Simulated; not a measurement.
Below is a relaxed structure of HfTeSe₄. The cell was found from a structure generator's guess, not taken from experiment.

Level of theory: DFT PBE, scalar-relativistic, plane waves, PAW. Cutoff 420 eV, Γ-centred mesh, Gaussian smearing, no spin polarisation.

```
CELL_PARAMETERS angstrom
4.89476 0.00000 0.00000
-2.44738 4.23899 0.00000
0.00000 0.00000 10.36610
ATOMIC_POSITIONS crystal
Hf 0.00000 0.00000 0.50000
Te 0.00000 0.00000 0.00000
Se 0.00000 0.00000 0.24783
Se 0.00000 0.00000 0.75217
Se 0.33333 0.66667 0.50000
Se 0.66667 0.33333 0.50000
```

Energies over the elements count from the elements' standard structures at the same level, with no fitted energy shifts.

Question: Find its symmetry and describe it.

Answer: P6/mmm (No. 191). Conventional cell: a = 4.895 Å, c = 10.366 Å. Hf is surrounded by 2 Se at 2.61 Å and 6 Se at 2.83 Å; Te has 2 Se at 2.57 Å; around Se on a site of symmetry 6mm lie 1 Te at 2.57 Å and 1 Hf at 2.61 Å; around Se on a site of symmetry -6m2 lie 3 Hf at 2.83 Å and 3 Se at 2.83 Å.

Question: What is its formation energy per atom?

Answer: −0.12 eV/atom.

Question: Is it a metal?

Answer: Yes, bands cross the Fermi level on the 12×12×4 mesh.

The last run used a 12×12×4 mesh (in the run's order of axes) for its 6-atom cell and Gaussian smearing of 0.10 eV. Spin–orbit coupling, which can matter for Hf and Te, is left out. The cell is a metal run without spin; a magnetic state may lie lower. The reference forms of Se and Te are held partly by dispersion forces, which this level lacks. A structure relaxed within its symmetry needn't be a true minimum. Another cell of HfTeSe4 relaxed alike, in I4/mmm, lies 15 meV/atom lower, so this cell isn't the stable form at this level.

Wall times with 6 atoms in the input, where recorded: PBE single point, 5.4 s; PBE cell relaxation (3 runs), 43 s to 6.7 min each. They ran on one thread of Intel Xeon 6975P-C (Granite Rapids). Launch command: `dft run input.yaml --threads 1 --pin off --max-ram 2560MiB --backend cpu --events-out ev --progress --plain --runs-dir out`. This isn't a like-for-like benchmark. The hosts were shared, so the times are rough. The program was a development build.
